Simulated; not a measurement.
## ZnOs (P-6m2), two-dimensional strain map

Method: DFT PBEsol, scalar-relativistic, plane waves, PAW. The runs took a 420 eV cutoff, a Γ-centred 21×21×12 mesh and Gaussian smearing (0.15 eV). Spin–orbit coupling is left out, which can shift energies with elements as heavy as these. No spin polarisation. Energies are free energies at this smearing, counted from the undisturbed cell; pressure is positive in compression.

The undisturbed cell (as given, not relaxed at this level; it stands at -9.3 GPa, and it needn't be the usual structure):

```
Zn Os
1.0
     2.75796    0.00000    0.00000
    -1.37898    2.38847    0.00000
     0.00000    0.00000    4.32214
Zn Os
1 1
Direct
  0.00000 0.00000 0.00000
  0.33333 0.66667 0.50000
```

The cell is strained by p along both x and y and by q along z, fractional coordinates fixed. Points are written (p, q).

p was sampled at -0.080, 0.000, 0.080 and q at -0.080, 0.000, 0.080.

**Question.** Where on the computed points is the energy highest, and how high?

**Answer.** At (0.080, 0.080): 597.4 meV/atom.

**Question.** Away from (0, 0), which computed point is lowest?

**Answer.** (0.000, -0.080): 61.0 meV/atom.

The map, in meV/atom:

| p \ q | -0.080 | 0.000 | 0.080 |
| --- | --- | --- | --- |
| -0.080 | 557.2 | 255.7 | 225.4 |
| 0.000 | 61.0 | 0.0 | 130.7 |
| 0.080 | 264.2 | 367.0 | 597.4 |

Cost: 9 of the runs behind this (PBEsol single point; inputs of 2 atoms) took 9.3 to 19 s of wall time each (median 11 s), on one thread (processor not recorded). The program was a development build.
